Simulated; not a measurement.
FeS2 in space group Pnnm (No. 58; Fe on 2a, S on 4g) under volume change, the unnamed program at the PBEsol level (PAW), shape and atoms relaxed at each volume.

```
V (Å³/atom)  E − E(relaxed) (meV/atom)     P (GPa)
-----------  -------------------------  ----------
11.815                      (withheld)  (withheld)
12.204                            28.4       12.38
12.594                             6.7        5.67
12.983                             0.0        0.00
13.373                             6.0       -4.78
13.762                      (withheld)  (withheld)
14.152                            48.2      -12.16
```

Question: Some entries are withheld; supply them.

Answer: 
- 13.762, E − E(relaxed) (meV/atom): 22.6
- 13.762, P (GPa): -8.79
- 11.815, E − E(relaxed) (meV/atom): 67.9
- 11.815, P (GPa): 20.36

Question: What does a third-order Birch–Murnaghan fit give for V₀, B₀ and B′?

Answer: V₀ = 12.98 Å³/atom, B₀ = 173 GPa, B′ = 4.7.

The cell was relaxed with PBEsol under the symmetry of its start. The workflow began spin-polarised and lost its moments.

Potentials: the later of the program's two PAW sets.
